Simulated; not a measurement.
A starting guess for In2TeO2:

```yaml
crystal:
  lattice:
    - [3.80187, 0.00000, 0.00000]
    - [-1.90093, 3.29252, 0.00000]
    - [0.00000, 0.00000, 6.51890]
  atoms:
    - { symbol: In, position: [0.66667, 0.33333, 0.78038] }
    - { symbol: In, position: [0.33333, 0.66667, 0.21962] }
    - { symbol: Te, position: [0.00000, 0.00000, 0.50000] }
    - { symbol: O, position: [0.66667, 0.33333, 0.12817] }
    - { symbol: O, position: [0.33333, 0.66667, 0.87183] }
```

What pressure and largest force component does the unnamed program at the PBE level (PAW) find here?

10.9 GPa and 2.21 eV/Å.

Cell and atoms are relaxed under the start's symmetry. What changes?

The volume grows by 11.8 % and the energy changes by -148 meV/atom; space group P-3m1. Structure at the end of this first relaxation, on a coarse k-mesh:
```yaml
crystal:
  lattice:
    - [3.79323, 0.00000, 0.00000]
    - [-1.89662, 3.28504, 0.00000]
    - [0.00000, 0.00000, 7.32077]
  atoms:
    - { symbol: In, position: [0.66667, 0.33333, 0.80955] }
    - { symbol: In, position: [0.33333, 0.66667, 0.19045] }
    - { symbol: Te, position: [0.00000, 0.00000, 0.50000] }
    - { symbol: O, position: [0.66667, 0.33333, 0.11868] }
    - { symbol: O, position: [0.33333, 0.66667, 0.88132] }
```

The start of the workflow was typed in or built on a structure type; neither database checked (COD, Materials Project) lists it. Its standing as an ambient phase is unchecked. The cell was relaxed with PBE under the symmetry of its start; its stability against distortions is not shown here. Scalar-relativistic: spin–orbit coupling is off unless named, which matters more the heavier the elements.

Potentials: the earlier of the program's two PAW sets.
